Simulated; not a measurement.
Starting cell, LaN (rock salt):

```
CELL_PARAMETERS angstrom
      0.00000     2.65522     2.65522
      2.65522     0.00000     2.65522
      2.65522     2.65522     0.00000
ATOMIC_POSITIONS crystal
  La 0.50000 0.50000 0.50000
  N  0.00000 0.00000 0.00000
```

The atoms are displaced by Q × the pattern below (from a DFPT mode at Γ, largest move 1; Q in Å), at fixed cell. It is one choice among 3 degenerate patterns.

| atom | x | y | z |
|---|---|---|---|
| La1 | 0.000 | 0.000 | -0.101 |
| N2 | 0.000 | 0.000 | 1.000 |

The numbers are results of PBE (plane waves to 420 eV, PAW, scalar-relativistic), not measurements. k mesh 15×15×15 (Γ-centred), Fermi-Dirac smearing 0.05 eV. The energy includes the smearing's −TS. Stress and pressure are positive under compression. With partly filled bands, energies and forces of such displacements shift with the k mesh and the smearing. At this level the bands of LaN touch or barely overlap. LaN is run without spin polarisation. LaN was relaxed with its symmetry unable to fall. The relaxation of LaN began in P3_121 and ended in this group. ΔE is measured from the undisplaced structure.

| Q (Å) | ΔE (meV/cell) | −dE/dQ from forces (eV/Å) | P (GPa) |
|---|---|---|---|
| -0.275 | 14.9 | 0.500 | 1.7 |
| -0.229 | -2.5 | 0.265 | 1.0 |
| -0.183 | -10.2 | 0.082 | 0.6 |
| -0.138 | -10.8 | -0.044 | 0.2 |
| -0.092 | -7.2 | -0.106 | 0.1 |
| -0.046 | -2.3 | -0.092 | 0.0 |
| 0.000 | 0.0 | 0.000 | 0.0 |
| 0.046 | -2.3 | 0.092 | 0.0 |
| 0.092 | -7.2 | 0.106 | 0.1 |
| 0.138 | -10.8 | 0.044 | 0.2 |
| 0.183 | -10.2 | -0.082 | 0.6 |
| 0.229 | -2.5 | -0.265 | 1.0 |
| 0.275 | 14.9 | -0.500 | 1.7 |

Derived quantities:

Energy at Q = 0.275 Å: 14.9 meV/cell
Space group of the distorted cell: I4mm (No. 107), lowered from Fm-3m
Symmetry of the curve: even: the same for both signs
Shape of the curve: a double well: the undisplaced structure is a maximum between two minima
Position of the deepest minimum (fit): 0.15 Å from zero
Depth of the well (fit): 11.2 meV/cell, cell held fixed
Harmonic wavenumber from the curvature (finite differences): 201i cm⁻¹
Wavenumber by perturbation theory (DFPT, on another k mesh): 205i cm⁻¹

The 13 points together took about 110 core-seconds (a rough figure).

(A displaced cell: forces are minus the slopes of the energy, force constants its curvatures, and phonons follow from these.)
